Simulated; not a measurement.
LiNbO3 in space group R3c (No. 161; Li on 6a, Nb on 6a, O on 18b) under volume change, the unnamed program at the PBEsol level (PAW), shape and atoms relaxed at each volume.

```json
[
 {"V (Å³/atom)": "9.575", "E − E(relaxed) (meV/atom)": "36.0", "P (GPa)": "13.24", "gap on the k-mesh (eV)": "3.64"},
 {"V (Å³/atom)": "9.890", "E − E(relaxed) (meV/atom)": "15.1", "P (GPa)": "8.11", "gap on the k-mesh (eV)": "3.61"},
 {"V (Å³/atom)": "10.206", "E − E(relaxed) (meV/atom)": "3.5", "P (GPa)": "3.70", "gap on the k-mesh (eV)": "3.57"},
 {"V (Å³/atom)": "10.521", "E − E(relaxed) (meV/atom)": "0.0", "P (GPa)": "-0.01", "gap on the k-mesh (eV)": "3.52"},
 {"V (Å³/atom)": "10.837", "E − E(relaxed) (meV/atom)": "3.1", "P (GPa)": "-3.07", "gap on the k-mesh (eV)": "3.47"},
 {"V (Å³/atom)": "11.153", "E − E(relaxed) (meV/atom)": "11.6", "P (GPa)": "-5.47", "gap on the k-mesh (eV)": "3.44"},
 {"V (Å³/atom)": "11.468", "E − E(relaxed) (meV/atom)": "24.2", "P (GPa)": "-7.20", "gap on the k-mesh (eV)": "3.41"}
]
```

Problem. What does a third-order Birch–Murnaghan fit give for V₀, B₀ and B′?

Solution. V₀ = 10.52 Å³/atom, B₀ = 108 GPa, B′ = 5.6.

Problem. How does the gap respond to pressure, if one straight line in ln V is fitted over the whole volume range and converted with B₀?

Solution. dE_g/d ln V ≈ -1.3 eV, so dE_g/dP = −(dE_g/d ln V)/B₀ ≈ 12 meV/GPa (for the gap sampled on this mesh).

The cell was relaxed with PBEsol under the symmetry of its start. No spin polarisation was allowed. Spin–orbit coupling is left out wherever it is not named.

Potentials: the earlier of the program's two PAW sets. The files were generated under PBE; for other functionals the program regenerates the frozen cores, and for LDA and PBEsol the local potential too.
